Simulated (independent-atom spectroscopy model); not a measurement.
# X-ray reflectivity of InP / MgO

Calculated: specular X-ray reflectivity by Parratt recursion with Névot-Croce roughness and Henke factors; no beam divergence or background; θ is the grazing angle of incidence, not 2θ. Photon energy 8047.8 eV; layers from the top.

| layer | density (g/cm³) | thickness (nm) | roughness of its top (nm) |
| --- | --- | --- | --- |
| InP | 4.26 | 3.09 | 0.92 |
| MgO | 3.58 | substrate | 0.53 |

```tsv
θ (°)	log₁₀ R
0.1	-0.02
0.15	-0.03
0.2	-0.05
0.25	-0.08
0.3	-0.83
0.35	-1.37
0.4	-1.73
0.45	-2.02
0.5	-2.26
0.55	-2.47
0.6	-2.66
0.65	-2.84
0.7	-3.01
0.75	-3.17
0.8	-3.33
0.85	-3.48
0.9	-3.64
0.95	-3.80
1	-3.96
1.05	-4.12
1.1	-4.29
1.15	-4.47
1.2	-4.65
1.25	-4.84
1.3	-5.03
1.35	-5.24
1.4	-5.46
1.45	-5.69
1.5	-5.94
1.55	-6.19
1.6	-6.46
1.65	-6.71
1.7	-6.94
1.75	-7.10
1.8	-7.19
1.85	-7.24
1.9	-7.27
1.95	-7.30
2	-7.35
2.05	-7.40
2.1	-7.47
2.15	-7.56
2.2	-7.65
2.25	-7.76
2.3	-7.88
2.35	-8.00
2.4	-8.14
2.45	-8.28
2.5	-8.42
2.55	-8.57
```

The reflectivity stays below one half from 0.3° on. Away from its ends the grid shows no minima deeper than 0.02 in log₁₀ R, and log₁₀ R is -8.6 at 2.55°.
